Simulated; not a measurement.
Crystals of one structure type (rock salt) and one family of elements, relaxed and computed with an electronic-structure code at the PBE level (PAW).

```csv
crystal,V (Å³/atom),B₀ by P(V) fit (GPa)
TiC,10.17,250
HfC,12.58,233
ZrC,13.05,222
TiSi,16.52,114
TiGe,17.51,?
HfSi,19.20,117
ZrGe,20.56,110
```

Question: Fit a straight line to ln B₀ against ln V and predict the withheld value.

Answer: Least squares on the 6 shown rows: ln B₀ = -1.38 × ln V + (8.822), with a scatter of 12 %. For TiGe this gives 131. The run itself gave 109, so the line misses by more than its scatter.

Constructed cells (a structure type filled with these elements, in neither database checked): TiSi, rock salt; TiGe, rock salt; HfSi, rock salt; ZrGe, rock salt. All cells were relaxed under the symmetry of their starts (and spin orders); stability against distortions was not tested throughout. Rows with no word on spin ran without spin polarisation. Spin–orbit coupling is left out wherever it is not named.

Potentials: the later of the program's two PAW sets.
